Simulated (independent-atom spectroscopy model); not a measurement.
## X-ray reflectivity of Al / Fe / SiO₂

Simulated: specular X-ray reflectivity by Parratt recursion with Névot-Croce roughness and Henke factors; no beam divergence or background; θ is the grazing angle of incidence, not 2θ. Photon energy 8047.8 eV; layers from the top.

```
layer  density (g/cm³)  thickness (nm)  roughness of its top (nm)
   Al              2.3            1.94                        0.6
   Fe             7.41            3.38                       0.35
 SiO₂              2.2       substrate                       0.13
```

```tsv
θ (°)	log₁₀ R
0.1	-0.03
0.15	-0.04
0.2	-0.08
0.25	-0.37
0.3	-0.56
0.35	-0.73
0.4	-0.89
0.45	-1.05
0.5	-1.21
0.55	-1.38
0.6	-1.54
0.65	-1.72
0.7	-1.90
0.75	-2.09
0.8	-2.28
0.85	-2.48
0.9	-2.68
0.95	-2.88
1	-3.08
1.05	-3.28
1.1	-3.48
1.15	-3.68
1.2	-3.88
1.25	-4.09
1.3	-4.31
1.35	-4.54
1.4	-4.72
1.45	-4.73
1.5	-4.59
1.55	-4.43
1.6	-4.28
1.65	-4.17
1.7	-4.09
1.75	-4.03
1.8	-3.99
1.85	-3.98
1.9	-3.98
1.95	-4.00
2	-4.04
2.05	-4.09
2.1	-4.16
2.15	-4.24
2.2	-4.34
2.25	-4.46
2.3	-4.59
2.35	-4.75
2.4	-4.93
2.45	-5.13
2.5	-5.34
2.55	-5.54
2.6	-5.67
2.65	-5.67
2.7	-5.59
2.75	-5.48
2.8	-5.38
2.85	-5.31
2.9	-5.25
2.95	-5.21
3	-5.18
3.05	-5.17
```

The reflectivity stays below one half from 0.25° on. Away from its ends the grid shows 2 minima deeper than 0.02 in log₁₀ R, and log₁₀ R is -5.2 at 3.05°.
